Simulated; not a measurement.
Relaxed-ion elastic tensor of NbCuN2 in space group R-3m (No. 166; Nb on 3b, Cu on 3a, N on 6c) in GPa (Voigt order), PBEsol in a plane-wave PAW code; density 6.30 g/cm³, 12.16 Å³ per atom.

```csv
,1,2,3,4,5,6
1,361,94.6,134,0.6,0.0,0.0
2,94.6,361,134,-0.6,0.0,0.0
3,134,134,512,0.0,0.0,0.0
4,0.6,-0.6,0.0,11.8,0.0,0.0
5,0.0,0.0,0.0,0.0,11.8,0.6
6,0.0,0.0,0.0,0.0,0.6,133
```

Problem. Is the crystal mechanically stable?

Solution. Yes: the smallest eigenvalue of C is 11.8 GPa.

Problem. Work out the Voigt and Reuss bounds. Is their mean of use?

Solution. K_V = 217, K_R = 209; G_V = 89.4, G_R = 26.2 GPa. The bounds lie so far apart that a Hill average or a Debye temperature from it would say little.

The start of the workflow was typed in or built on a structure type; neither database checked (COD, Materials Project) lists it. Its standing as an ambient phase is unchecked. Symmetry was held in the PBEsol relaxation; of distortions, only those at the zone centre were tested. The workflow began spin-polarised and lost its moments.

Potentials: the earlier of the program's two PAW sets. The files were generated under PBE; for other functionals the program regenerates the frozen cores, and for LDA and PBEsol the local potential too.
